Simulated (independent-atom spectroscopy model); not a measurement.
Data sheet for Sr₂GeO₄ from an independent-atom model

Density 4.95 g/cm³ (from a DFT-relaxed cell); formula mass 312 g/mol; mass fractions Sr 56.2 %, Ge 23.3 %, O 20.5 %.

**Photoelectron survey.** Simulated survey. Each area is atoms × Dirac-Hartree-Slater cross section × dipole angular factor (unpolarised light) × TPP-2M mean free path, with flat transmission and tabulated elemental binding energies, so there are no chemical shifts. The TPP-2M gap parameter is set to 0, which shortens the paths if the solid is an insulator. Listed are full shells bound by more than 14 eV, with kinetic energy above 150 eV and area above 1 % of the strongest (a doublet is listed only if both partners pass the cuts on binding and kinetic energy, and then whole if its stronger partner passes 1 %); Auger lines and the 2s levels of N, O and F are left out, and shallow levels are bands in real solids.

Conditions: photon energy 1486.7 eV, 60° between source and analyser.

```tsv
binding energy (eV)	assignment	relative intensity
20.1	Sr 4p3/2	11.9
21.6	Sr 4p1/2	6.2
29.2	Ge 3d5/2	9.4
29.8	Ge 3d3/2	6.4
38.9	Sr 4s	6.9
120.8	Ge 3p3/2	26.3
124.9	Ge 3p1/2	13.6
134.2	Sr 3d5/2	63.3
136.0	Sr 3d3/2	43.6
180.1	Ge 3s	13.5
270.0	Sr 3p3/2	88.7
280.3	Sr 3p1/2	45.4
358.7	Sr 3s	36.9
532.0	O 1s	100.0
1217.0	Ge 2p3/2	81.9
1248.1	Ge 2p1/2	39.2
```

**Core-loss edges.** Calculated core-loss signals from Born partial cross sections, each subshell integrated from its own tabulated edge; fine structure, white lines and giant resonances are missing. Listed are K, p, d and f edges from 35 to 3200 eV; where a pair is split by more than 0.35 of the window only the lower edge is given, and overlap of windows is ignored.

Conditions: 200 keV beam, collection semi-angle 20 mrad, window 200 eV.

```
edge (eV)  assignment  relative intensity  cross section (b)
      121     Ge M2,3                11.6              24400
      134     Sr M4,5               100.0             105000
      270     Sr M2,3                10.2              10800
      532         O K                 5.2               2760
     1217     Ge L2,3                0.74               1560
     1940     Sr L2,3                0.46                484
```

**X-ray fluorescence.** Simulated primary fluorescence of a thick homogeneous sample (Sherman equation, xraylib cascade cross sections); no secondary enhancement or detector response. Only a fixed set of main lines is modelled (Kα, Kβ; from Sc Lℓ, Lη, Lα, Lβ1-4,6,15, Lγ1-3; from Gd Mα and Mβ, which are rough), and Siegbahn partners within 80 eV are merged at their weighted mean. Lines under 1 keV or 0.3 % are left out.

Conditions: 59.54 keV photons, incidence 45°, take-off 45° from the surface.

```csv
energy (keV),assignment,relative intensity,depth (μm)
9.876,"Ge Kα1,2",17.3,29
10.980,"Ge Kβ1,3",3.3,38
14.142,"Sr Kα1,2",100.0,35
15.832,"Sr Kβ1,3",20.9,46
16.085,Sr Kβ2,2.8,48
```

The depth is the 1/e sampling depth of each line in this geometry.

**Electron-excited X-ray lines.** Simulated for a thin foil from relativistic binary-encounter-Bethe cross sections with tabulated yields, Coster-Kronig feeding and branching; no absorption or detector response. Only a fixed set of main lines is modelled (Kα, Kβ; from Sc Lℓ, Lη, Lα, Lβ1-4,6,15, Lγ1-3; from Gd Mα and Mβ, which are rough), and Siegbahn partners within 80 eV are merged at their weighted mean. Lines under 0.5 % are left out.

Conditions: 60 keV beam, spectrum up to 40 keV.

```csv
energy (keV),assignment,relative intensity
0.525,"O Kα1,2",100.0
1.037,Ge Lℓ,2.3
1.068,Ge Lη,0.87
1.188,"Ge Lα1,2",46.7
1.219,Ge Lβ1,19.7
1.291,"Ge Lβ3,4",2.5
1.582,Sr Lℓ,3.7
1.649,Sr Lη,1.4
1.806,"Sr Lα1,2",93.7
1.872,Sr Lβ1,40.1
1.902,Sr Lβ6,0.55
1.943,"Sr Lβ3,4",5.5
2.196,"Sr Lγ2,3",0.70
9.876,"Ge Kα1,2",27.6
10.980,"Ge Kβ1,3",3.9
14.142,"Sr Kα1,2",34.2
15.832,"Sr Kβ1,3",5.4
16.085,Sr Kβ2,0.69
```
